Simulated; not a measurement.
The relaxed structure here is a generated cell of TiC: the first start was made by placing the elements on the sites of a structure type, and the end was not matched to a known phase here, so it may be hypothetical. Known forms of TiC include space group No. 225.

The end point of a relaxation of TiC. Space group P6₃/mmc (No. 194), NiAs type. All values below come from r2SCAN (plane waves to 500 eV, PAW, scalar-relativistic).

Space group P6₃/mmc (No. 194); a = 3.0409 Å, b = 3.0409 Å, c = 5.3594 Å, α = 90.00°, β = 90.00°, γ = 120.00°

```json
[
 {"atom": "Ti", "site": "2a", "symmetry": "-3m.", "x": "0.0000", "y": "0.0000", "z": "0.0000"},
 {"atom": "C", "site": "2d", "symmetry": "-6m2", "x": "0.6667", "y": "0.3333", "z": "0.2500"}
]
```

* **Volume per atom**: 10.73 Å³
* **Band gap**: no gap (metallic)
* **Density of states at the Fermi level**: about 0.23 states/eV/atom (0.05 eV Fermi–Dirac broadening, 18×18×9 k-mesh)
* **Shortest distances**: C–Ti 2.21 Å; Ti–Ti 2.68 Å; C–C 3.04 Å
* **k-mesh**: 18×18×9

Band energies at high-symmetry points (eV from the Fermi level; labels of this space group; no spin-orbit coupling), from −5 eV up to 1.0 eV:

```tsv
point	energies
Γ	-2.37 -2.37 -1.07
M	-3.63 -2.62 -2.50 -1.51 -0.91 0.41
K	-4.15 -4.15 -3.92 -2.64 -2.64 -0.65
A	-2.99 -2.99 -1.25 -1.25 -1.25 -1.25
L	-4.64 -4.64 -2.17 -2.17 -1.52 -1.52 0.81 0.81
H	-4.12 -4.12 -2.67 -2.67 -2.39 -2.39
```

No spin polarisation in the result.

The run could not lose the symmetry of its start: the end is stationary, and may be a saddle point rather than a minimum.
